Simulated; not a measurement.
Ni3Sn4:
```cif
data_Ni3Sn4
_chemical_formula_sum 'Ni3 Sn4'
_space_group_name_H-M_alt 'P 1'
_space_group_IT_number 1
_cell_length_a 6.38369
_cell_length_b 6.38369
_cell_length_c 5.18831
_cell_angle_alpha 75.489
_cell_angle_beta 104.511
_cell_angle_gamma 143.164
loop_
_space_group_symop_operation_xyz
  'x, y, z'
loop_
_atom_site_label
_atom_site_type_symbol
_atom_site_fract_x
_atom_site_fract_y
_atom_site_fract_z
_atom_site_occupancy
Ni1 Ni 0.00000 0.00000 0.00000 1
Ni2 Ni 0.78403 0.21597 0.66405 1
Ni3 Ni 0.21597 0.78403 0.33595 1
Sn1 Sn 0.57243 0.42757 0.31295 1
Sn2 Sn 0.42757 0.57243 0.68705 1
Sn3 Sn 0.82877 0.17123 0.18889 1
Sn4 Sn 0.17123 0.82877 0.81111 1
```

Relaxed with PBEsol.

Question: Decompose the optical modes at the zone centre into irreducible representations, and say which are infrared and Raman allowed.

Answer: Point group 2/m: Γ_opt = 6Ag + 3Au + 3Bg + 6Bu. Infrared: Au, Bu. Raman: Ag, Bg.

Question: Assign frequencies (DFPT, PBEsol (plane waves, PAW)).

Answer: Bu 96, Au 103, Ag 108, Bu 110, Bg 111, Bg 120, Ag 126, Ag 143, Au 157, Ag 158, Ag 165, Bu 167, Bu 188, Bu 195, Au 210, Ag 215, Bg 215, Bu 247 cm⁻¹.

Subscripts of B labels follow the axes of the standard setting.

Space group C2/m. The workflow started from a Materials Project entry (that database holds measured and hypothetical structures alike); the Crystallography Open Database files this formula in space group No. 12, but the cells were not matched. Its standing as an ambient phase is unchecked. Symmetry was held in the PBEsol relaxation; of distortions, only those at the zone centre were tested. The run is not spin-polarised. As this level gives no gap, phonon frequencies hold no LO–TO term and depend on the k-mesh and smearing (Fermi–Dirac, 0.1 eV here). Spin–orbit coupling is left out wherever it is not named.

Potentials: the later of the program's two PAW sets.
